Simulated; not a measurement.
ZrO2: computed property card

ZrO$_{2}$:
```
ZrO2
1.0
    5.25661     0.00000     0.00000
    0.00000     5.05004     0.00000
    0.00000     0.00000     5.07030
Zr O
4 8
Direct
  0.03135   0.26722   0.24732
  0.96865   0.73278   0.74732
  0.53135   0.73278   0.24732
  0.46865   0.26722   0.74732
  0.36716   0.07004   0.10867
  0.63284   0.92996   0.60867
  0.86716   0.92996   0.10867
  0.13284   0.07004   0.60867
  0.23205   0.53819   0.00001
  0.76795   0.46181   0.50001
  0.73205   0.46181   0.00001
  0.26795   0.53819   0.50001
```

Space group Pca2_1 (No. 29); conventional cell a = 5.2566 Å, b = 5.0500 Å, c = 5.0703 Å, α = β = γ = 90.00°.

Method: the unnamed program at the PBEsol level (PAW). The cell and atoms are relaxed at this level. Other levels are named where they apply.

### Cell and energy

| Property | Value |
|---|---|
| Volume per atom | 11.22 Å³ |
| Density | 6.08 g/cm³ |
| Formation energy from the elements (no fitted shifts) | -3.46 eV/atom |

### Electronic structure

| Property | Value |
|---|---|
| Band gap | 3.86 eV (indirect) |
| Valence-band maximum | at Γ |
| Conduction-band minimum | off the standard path, at k = (0.255, 0.417, 0.375) in fractions of the reciprocal vectors |
| Smallest direct gap on the standard path | 3.97 eV |
| Electron effective mass | 1.2, 2.1, 3.3 mₑ (principal values) |
| Hole effective mass | 1.0 along x, 1.9 along z (mₑ) |
| HSE06 gap on the PBEsol cell | 5.54 eV |
| Gap with spin–orbit coupling | 3.84 eV |

### Mechanics

| Property | Result |
|---|---|
| Elastic constants (relaxed ions, GPa) | C11 = 369, C22 = 376, C33 = 364, C12 = 147, C13 = 113, C23 = 126, C44 = 82.3, C55 = 85.5, C66 = 122 |
| Mechanical stability | stable (all eigenvalues of C positive) |
| Hill bulk and shear moduli | 209 and 104 GPa |
| Young's modulus | 268 GPa |
| Poisson's ratio | 0.29 |
| Debye temperature from the elastic constants | 614 K |
| Piezoelectric stress constants (proper, relaxed ions, C/m²) | e15 = 0.26, e24 = -0.77, e31 = 1.55, e32 = 1.79, e33 = 1.56 |

### Dielectric response

| Quantity | Value |
|---|---|
| Electronic dielectric constant ε∞ (DFPT) | 5.42 (xx), 5.73 (yy), 5.43 (zz) |
| Born charges (a third of the trace) | Zr +5.40, O -2.75 to -2.66 e |

The PBEsol relaxation kept the symmetry of its start. The run is not spin-polarised. Signs of piezoelectric constants follow the polarity of the cell as given. The references are the lowest solids computed at this level, not always the standard phases (solids in place of the gases). Spin–orbit coupling is left out wherever it is not named.

Potentials: the later of the program's two PAW sets.
